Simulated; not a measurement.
Fe:
```xyz
1
Lattice="-1.4332 1.4332 1.4332 1.4332 -1.4332 1.4332 1.4332 1.4332 -1.4332" Properties=species:S:1:pos:R:3 pbc="T T T"
Fe     0.0000     0.0000     0.0000
```
The run started spin-polarised and ended ferromagnetic.

Relaxed with r²SCAN.

Tabulate the valence density and the electron localisation function along the shortest Fe–Fe contact (2.48 Å), the unnamed program at the r²SCAN level (PAW).



```csv
distance from Fe (Å),density (e/Å³),ELF
0.25,23.57,0.81
0.37,14.52,0.70
0.50,7.76,0.57
0.62,3.69,0.43
0.74,1.56,0.30
0.87,0.70,0.20
0.99,0.45,0.17
1.12,0.36,0.21
1.24,0.33,0.24
1.37,0.36,0.21
1.49,0.45,0.17
1.61,0.70,0.20
1.74,1.56,0.30
1.86,3.69,0.43
1.99,7.76,0.57
2.11,14.52,0.70
2.23,23.57,0.81
```

The density is the valence pseudo-density with augmentation charge, so density and ELF within about 1 Å of a nucleus are not all-electron values.

Space group Im-3m (bcc (W type)). Symmetry was held in the r²SCAN relaxation. Spin order of the final state: ferromagnetic, chosen from 4 collinear starts compared on coarse meshes (ties went to the first, and starts can fall back to one state), not a proven ground state. Textbook magnetic order: ferromagnetic. Other orbital occupations within this spin state were not tried. For itinerant 3d metals, meta-GGAs of the SCAN family and hybrids are commonly reported to give too large moments.

Potentials: the later of the program's two PAW sets.
